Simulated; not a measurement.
Question: CoSn in space group P6/mmm (No. 191; Co on 3f, Sn on 2d, Sn on 1a) is relaxed with the unnamed program at the LDA level (PAW). What lattice parameters of the conventional cell result?

Answer: a = 5.172 Å, c = 4.125 Å.

The LDA relaxation kept the symmetry of its start; of distortions, only those at the zone centre were tested. The run is not spin-polarised. Axis ratios of metals converge slowly with the k-mesh, so a and c are less sure than the volume. Scalar-relativistic: spin–orbit coupling is off unless named, which matters more the heavier the elements.

Potentials: the later of the program's two PAW sets.
